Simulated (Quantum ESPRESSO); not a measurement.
**Electric field gradients in Y₂C(NO)₂**

```
Y2CN2O2
1.0
    3.69899     0.00000     0.00000
   -1.84949     3.20342     0.00000
    0.00000     0.00000     8.16886
Y C N O
2 1 2 2
Direct
  0.33333   0.66667   0.67752
  0.66667   0.33333   0.32248
  0.00000   0.00000   0.00000
  0.00000   0.00000   0.15015
  0.00000   0.00000   0.84985
  0.33333   0.66667   0.39666
  0.66667   0.33333   0.60334
```
The geometry is a computed Materials Project entry, not a measured one. It is Y2C(NO)2 in P-3m1; whether this form has been observed was not checked. Stability against distortions was not tested. Forces on the atoms reach 0.43 eV/Å at this level. The run has no spin polarisation.

Convention: |Vzz| is the largest principal value, η_Q = (Vxx − Vyy)/Vzz, |C_Q| = |eQVzz/h|. Cores are frozen. Against all-electron runs on small test molecules, this scheme's |Vzz| missed by +9 % on C, under 1 % on N, −2 to +6 % on O. Y had no test against all-electron runs. The structure is static (0 K, no zero-point motion).

Quadrupole moments taken as inputs (sizes, barn, from the tables of PySCF and pymatgen): ¹⁴N 0.0204, ¹⁷O 0.0256.

Q: What do the calculations give at each independent site (field gradients by PBE PAW (JTH datasets; density from pw.x of a modified build of Quantum ESPRESSO, gradients reconstructed from it by a script), 25 Ha, k-mesh 7×7×3 through Γ)?

A: 
```csv
site,site symmetry,Vzz (10²¹ V/m²),η_Q,∣C_Q∣ (MHz)
"Y (atoms 1, 2)",3m,5.75,0.00,–
C (atom 3),-3m,-5.59,0.00,–
"N (atoms 4, 5)",3m,0.89,0.00,0.44 (¹⁴N)
"O (atoms 6, 7)",3m,-0.55,0.00,0.34 (¹⁷O)
```
